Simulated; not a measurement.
A run. Input:

Input:
```yaml
crystal:
  lattice:
    - [5.673479101, 0.0, 0.0]
    - [0.0, 4.2056165889, 0.0]
    - [0.0, 0.0, 8.3072805884]
  atoms:
    - { symbol: In, position: [0.8246538673, 0.25, 0.6001065405] }
    - { symbol: In, position: [0.1753461327, 0.75, 0.3998934595] }
    - { symbol: In, position: [0.6753461327, 0.75, 0.1001065405] }
    - { symbol: In, position: [0.3246538673, 0.25, 0.8998934595] }
    - { symbol: Pd, position: [0.9284347222, 0.25, 0.2694937983] }
    - { symbol: Pd, position: [0.0715652778, 0.75, 0.7305062017] }
    - { symbol: Pd, position: [0.5715652778, 0.75, 0.7694937983] }
    - { symbol: Pd, position: [0.4284347222, 0.25, 0.2305062017] }
    - { symbol: Pd, position: [0.6555252949, 0.75, 0.4276744871] }
    - { symbol: Pd, position: [0.3444747051, 0.25, 0.5723255129] }
    - { symbol: Pd, position: [0.8444747051, 0.25, 0.9276744871] }
    - { symbol: Pd, position: [0.1555252949, 0.75, 0.0723255129] }
kpoints:
  mp_grid: { grid: [7, 10, 5] }
hamiltonian:
  xc: r2scan
  pseudopotentials: { kind: paw }
scf:
  occupations: { method: gaussian, width: 0.1 }
relax:
  f_tol: 0.002
  max_steps: 60
  cell: { stress_tol: 0.015 }
output: { eigenvalues: true }
```

Output (shortened):

```
Pseudopotential: In, paw, valence charge 13
Pseudopotential: Pd, paw, valence charge 18
Functional definition: r2SCAN
Crystal: 12 atoms, lattice volume = 198.216 Å³
Basis set: ecut = 500 eV, 5017 PW (Γ), exchange–correlation on 180×128×256 points (64 copies of the dense FFT grid, shifted against one another)
Bands: 118, of which v1, the nominal top of the filled ones, is band 98 counted from 1 (97 counted from 0)
Symmetry: 8 space group operations
Space group: Pnma (ITA 62), of the structure as read, at distance tolerance 5.8e-5 Å
k-points: 72 of 350
SCF 1 converged in 9 iterations: F = -78340.096340 eV  dr2 = 3.06e-8
relax step   1: F+E_penalty+E_count = -78340.09633954 eV  Δ(F+E_penalty+E_count) = +0.000e0 eV  max|allowed force component| = 1.236e-2 eV/Å  Δτ_max = 0.0000 Å  P = +0.006 GPa  Ω = 198.216 Å³  (9 SCF iters, dr2 threshold 1.00e-7 eV, accepted)
Crystal: 12 atoms, lattice volume = 198.365 Å³
Basis set: ecut = 500 eV, 5021 PW (Γ), exchange–correlation on 180×128×256 points (64 copies of the dense FFT grid, shifted against one another)
SCF 2 converged in 8 iterations: F = -78340.097075 eV  dr2 = 1.76e-8
relax step   2: F+E_penalty+E_count = -78340.09707521 eV  Δ(F+E_penalty+E_count) = -7.357e-4 eV  max|allowed force component| = 8.528e-3 eV/Å  Δτ_max = 0.0071 Å  P = -0.069 GPa  Ω = 198.365 Å³  energy of the carried Pulay correction = -1.774e-4 eV  (8 SCF …
Crystal: 12 atoms, lattice volume = 198.175 Å³
Basis set: ecut = 500 eV, 5029 PW (Γ), exchange–correlation on 180×128×256 points (64 copies of the dense FFT grid, shifted against one another)
SCF 3 converged in 8 iterations: F = -78340.097478 eV  dr2 = 2.64e-9
relax step   3: F+E_penalty+E_count = -78340.09747815 eV  Δ(F+E_penalty+E_count) = -4.029e-4 eV  max|allowed force component| = 4.682e-3 eV/Å  Δτ_max = 0.0045 Å  P = +0.078 GPa  Ω = 198.175 Å³  energy of the carried Pulay correction = +4.781e-5 eV  (8 SCF …
Crystal: 12 atoms, lattice volume = 198.289 Å³
Basis set: ecut = 500 eV, 5037 PW (Γ), exchange–correlation on 180×128×256 points (64 copies of the dense FFT grid, shifted against one another)
SCF 4 converged in 7 iterations: F = -78340.097409 eV  dr2 = 9.36e-9
relax step   4: F+E_penalty+E_count = -78340.09740863 eV  Δ(F+E_penalty+E_count) = +6.952e-5 eV  max|allowed force component| = 3.075e-3 eV/Å  Δτ_max = 0.0027 Å  P = -0.010 GPa  Ω = 198.289 Å³  energy of the carried Pulay correction = -8.718e-5 eV  (7 SCF …
Crystal: 12 atoms, lattice volume = 198.272 Å³
SCF 5 converged in 9 iterations: F = -78340.097440 eV  dr2 = 6.04e-11
relax step   5: F+E_penalty+E_count = -78340.09744001 eV  Δ(F+E_penalty+E_count) = -3.137e-5 eV  max|allowed force component| = 2.403e-4 eV/Å  Δτ_max = 0.0017 Å  P = +0.001 GPa  Ω = 198.272 Å³  energy of the carried Pulay correction = -6.659e-5 eV  (9 SCF …
Crystal: 12 atoms, lattice volume = 198.272 Å³
SCF 6 converged in 6 iterations: F = -78340.097534 eV  dr2 = 5.65e-12
relax step   6: F+E_penalty+E_count = -78340.09753384 eV  Δ(F+E_penalty+E_count) = -9.384e-5 eV  max|allowed force component| = 2.329e-4 eV/Å  Δτ_max = 0.0000 Å  P = +0.001 GPa  Ω = 198.272 Å³  stress off target by 1.07e-2 GPa  SCF on the basis re-selected at …
SCF converged after 6 iterations
Stability not checked: this state was not tested for a lower state beside it, because too few of the mixer's solves of this state at the end of the SCF gave a …
Free energy (F): -78340.097534 eV
Harris-Foulkes:  -78340.097534 eV  (|F-HF|=0.00e0)
Internal energy: -78340.072069 eV  (E = F + TS)
E sigma→0 (E₀):  -78340.084802 eV
Entropy (-TS):   -0.025465 eV (-2.122 meV/atom)
Fermi energy:    17.401179 eV
--- Per-component energies (eV) ---
  E_band       = -1333.339235
  E_kinetic    = 5111.628481
  E_local      = -19017.772875  (includes V_loc(G=0)·N_el)
  E_nonlocal   = 3216.115905
  E_hartree    = 7765.383261
  E_xc         = -2090.923932
  E_vxc        = -2295.697113  (∫ρ·V_xc dr)
  E_paw        = -46922.876843  (= ΣΔE_a)
  E_vpaw       = -4046.405103  (= ΣTr[D̂ρ^β])
  E_aug_tail   = 0.000902  (compensation charges beyond the density's cutoff)
  E_vtau       = 168.023983  (kinetic-family band-sum trace: ∫τ·v_τ [+ j·A + Jᵃ·Aᵃ] dr)
  E_ewald      = -26401.872460
  E_core_change = 0.245491  (= ΣΔE_core)
  E_smearing   = -0.025465  (= −TS)
  E_closure    = 0.000000  (closes the sum)
  Σ components = -78340.097534   (vs F -78340.097534, Δ=0.00e0)
--- Forces (eV/Å), atoms counted from 1 ---
  atom   1  In     0.00020507     0.00000000    -0.00006740
  atom   2  In    -0.00020507     0.00000000     0.00006740
  atom   3  In    -0.00020507     0.00000000    -0.00006740
  atom   4  In     0.00020507     0.00000000     0.00006740
  atom   5  Pd    -0.00001486     0.00000000    -0.00023285
  atom   6  Pd     0.00001486     0.00000000     0.00023285
  atom   7  Pd     0.00001486     0.00000000    -0.00023285
  atom   8  Pd    -0.00001486     0.00000000     0.00023285
  atom   9  Pd    -0.00015694     0.00000000     0.00009023
  atom  10  Pd     0.00015694     0.00000000    -0.00009023
  atom  11  Pd     0.00015694     0.00000000     0.00009023
  atom  12  Pd    -0.00015694     0.00000000    -0.00009023
  max |Σ_I F_I| component: 2.60e-18 eV/Å
--- Stress (GPa, compression-positive) ---
       -0.000969       0.000000       0.000000
        0.000000       0.010658       0.000000
        0.000000       0.000000      -0.006334
  P = ⅓ Tr σ = 0.0011 GPa (0.011 kbar)
--- Band table (eV; the first three rows and the last of 72) ---
  k-point 0: bands = ["-69.2079", "-69.2068", "-69.2013", "-69.2011", "-69.1068", "-69.1060", "-69.0951", "-69.0950", "-34.1842", "-34.1839", "-34.1771", "-34.1710", "-34.1633", "-34.1440", "-34.1412", "-34.1310", "-34.1298", "-34.1071", "-34.0932", …
  k-point 1: bands = ["-69.2078", "-69.2069", "-69.2013", "-69.2011", "-69.1067", "-69.1061", "-69.0951", "-69.0950", "-34.1844", "-34.1841", "-34.1760", "-34.1709", "-34.1618", "-34.1443", "-34.1423", "-34.1409", "-34.1195", "-34.1060", "-34.0952", …
  k-point 2: bands = ["-69.2075", "-69.2072", "-69.2012", "-69.2012", "-69.1065", "-69.1063", "-69.0950", "-69.0950", "-34.1847", "-34.1846", "-34.1735", "-34.1714", "-34.1573", "-34.1501", "-34.1447", "-34.1441", "-34.1093", "-34.1028", "-34.1008", …
  k-point 71: bands = ["-69.2040", "-69.2040", "-69.2039", "-69.2039", "-69.1023", "-69.1023", "-69.0997", "-69.0997", "-34.1826", "-34.1826", "-34.1820", "-34.1820", "-34.1532", "-34.1532", "-34.1499", "-34.1499", "-34.1040", "-34.1040", "-34.1000", …
--- Relaxed structure (5 steps of the walk, 5 accepted, 1 SCFs on fresh bases) ---
  F+E_penalty+E_count = -78340.09753384 eV   max|allowed force component| = 2.329e-4 eV/Å   (the final SCF, on the basis selected at the relaxed cell)
  cell:  # Å, volume = 198.2718 Å³
    - [5.666708466432144, 0.0, 0.0]
    - [0.0, 4.223535080465298, 0.0]
    - [0.0, 0.0, 8.284265076532469]
  atoms:
    - { symbol: In, position: [0.8230798843274091, 0.25, 0.6005022817045366] }
    - { symbol: In, position: [0.17692011567259075, 0.75, 0.3994977182954635] }
    - { symbol: In, position: [0.6769201156725906, 0.75, 0.10050228170453654] }
    - { symbol: In, position: [0.3230798843274092, 0.25, 0.8994977182954633] }
    - { symbol: Pd, position: [0.9306151975425945, 0.25, 0.27023024778065247] }
    - { symbol: Pd, position: [0.06938480245740546, 0.75, 0.7297697522193476] }
    - { symbol: Pd, position: [0.5693848024574054, 0.75, 0.7702302477806524] }
    - { symbol: Pd, position: [0.43061519754259453, 0.25, 0.22976975221934748] }
    - { symbol: Pd, position: [0.6569576406581397, 0.75, 0.4281388182651481] }
    - { symbol: Pd, position: [0.3430423593418602, 0.25, 0.5718611817348519] }
    - { symbol: Pd, position: [0.8430423593418602, 0.25, 0.9281388182651481] }
    - { symbol: Pd, position: [0.15695764065813975, 0.75, 0.07186118173485181] }
```

Cost: around 15 core-minutes (rough) on shared cores.

The first step of the workflow began from a Materials Project structure, measured or hypothetical; the Crystallography Open Database copy checked does not list it. Whether it is the stable phase at ambient conditions was not checked. The cell was relaxed with r²SCAN under the symmetry of its start; whether a distortion lowers the energy is not shown. No spin polarisation was allowed. Scalar-relativistic: spin–orbit coupling is off unless named, which matters more the heavier the elements.

Potentials: the later of the program's two PAW sets.

The program is a plane-wave DFT code.
